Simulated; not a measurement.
Relaxed-ion elastic tensor of AlPt (rock salt, Fm-3m) in GPa (Voigt order), plane-wave PAW PBEsol; density 11.25 g/cm³, 16.39 Å³ per atom.

```csv
,1,2,3,4,5,6
1,289,77.7,77.7,0.0,0.0,0.0
2,77.7,289,77.7,0.0,0.0,0.0
3,77.7,77.7,289,0.0,0.0,0.0
4,0.0,0.0,0.0,1.0,0.0,0.0
5,0.0,0.0,0.0,0.0,1.0,0.0
6,0.0,0.0,0.0,0.0,0.0,1.0
```

Problem. Is the crystal mechanically stable?

Solution. On the edge, within the error: the smallest eigenvalue of C is 1.0 GPa.

Problem. Work out the Voigt and Reuss bounds. Is their mean of use?

Solution. K_V = 148, K_R = 148; G_V = 43.0, G_R = 1.7 GPa. The bounds lie so far apart that a Hill average or a Debye temperature from it would say little.

The start of the workflow was typed in or built on a structure type; neither database checked (COD, Materials Project) lists it. Its standing as an ambient phase is unchecked. Symmetry was held in the PBEsol relaxation; of distortions, only those at the zone centre were tested. The run is not spin-polarised. As this level gives no gap, shear constants depend on the k-mesh and smearing (Fermi–Dirac, 0.1 eV here). Scalar-relativistic: spin–orbit coupling is off unless named, which matters more the heavier the elements.

Potentials: the earlier of the program's two PAW sets. The files were generated under PBE; for other functionals the program regenerates the frozen cores, and for LDA and PBEsol the local potential too.
